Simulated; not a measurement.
Input and command of a plane-wave DFT calculation:

```yaml
crystal:
  lattice:
    - [3.9332707208, 0.0, 0.0]
    - [0.0, 4.0077470558, 0.0]
    - [0.0, 0.0, 28.1083639193]
  atoms:
    - { symbol: Ti, position: [0.5, 0.0, 0.302401094] }
    - { symbol: Al, position: [0.0, 0.5, 0.3097009537] }
    - { symbol: Al, position: [0.5, 0.5, 0.3763449501] }
    - { symbol: Ti, position: [0.0, 0.0, 0.3836448098] }
    - { symbol: Al, position: [0.5, 0.0, 0.4522581072] }
    - { symbol: Al, position: [0.0, 0.5, 0.4521226885] }
    - { symbol: Ti, position: [0.0, 0.0, 0.5210076031] }
    - { symbol: Al, position: [0.5, 0.5, 0.5281374248] }
    - { symbol: Al, position: [0.0, 0.5, 0.5959807073] }
    - { symbol: Ti, position: [0.5, 0.0, 0.5965867618] }
    - { symbol: F, position: [0.5, 0.0, 0.6954897079] }
    - { symbol: F, position: [0.2262569289, 0.1321979738, 0.7221721574] }
basis:
  ecutwfc: 420
kpoints:
  mp_grid: { grid: [7, 7, 1] }
hamiltonian:
  xc: pbe
scf:
  occupations: { method: gaussian, width: 0.1 }
output:
  forces: true
  eigenvalues: true
  write_density: true
  write_potential: true
  elf: true
  volumetric_format: npy
relax:
  adjacent_minimum: "off"
  f_tol: 0.03
  max_steps: 70
  constraints: [{ sites: [0, 1, 2, 3] }]
efield:
  axis: 3
  dipole_correction: true
  ramp_width: 0.04
```

```bash
dft run input.yaml --threads 2 --pin off --max-ram 5120MiB --backend cpu --events-out ev --progress --plain --runs-dir out
```

Processor: Intel(R) Xeon(R) 6975P-C (Granite Rapids), 2 threads, on a host shared with other jobs.

**Question.** How long does it run, and how much memory does it take?

**Answer.** About 9.3 min on 2 threads of Intel(R) Xeon(R) 6975P-C (Granite Rapids), on a shared host, peak memory 0.92 GiB. It solves 52 bands at 25 k points (the mesh reduced by symmetry) with about 8685 plane waves, in 186 SCF iterations over 22 ionic steps.
